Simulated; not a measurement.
Here is the system:

BP:
```
CELL_PARAMETERS angstrom
      6.21054     0.00000     0.00000
      0.00000     3.19282     0.00000
      0.00000     0.00000     5.32554
ATOMIC_POSITIONS crystal
  B  0.16200 0.25000 0.39839
  B  0.33800 0.75000 0.89839
  B  0.83800 0.75000 0.60161
  B  0.66200 0.25000 0.10161
  P  0.83857 0.25000 0.39305
  P  0.66143 0.75000 0.89305
  P  0.16143 0.75000 0.60695
  P  0.33857 0.25000 0.10695
```

This is the LDA-relaxed structure. Cartesian axes are those of the cell as given.

Q: All from LDA in a plane-wave PAW code, unless another level is named. Estimate the Born charges (a third of the trace).

A: B -0.49, P +0.49 e.

Q: Next, the static dielectric constant ε0 (ions relaxed, cell fixed)?

A: 9.14 (xx), 8.97 (yy), 8.14 (zz).

Space group Pnma. The start of the workflow was typed in or built on a structure type; neither database checked (COD, Materials Project) lists it. It is not the phase usual at ambient conditions (space group No. 216). The LDA relaxation kept the symmetry of its start; phonons on a q-mesh show no instability. The volume moved by 22 % from the start of the relaxation. The relaxed structure is a three-dimensional network of four-coordinated B and P.

Potentials: the earlier of the program's two PAW sets. The files were generated under PBE; for other functionals the program regenerates the frozen cores, and for LDA and PBEsol the local potential too.
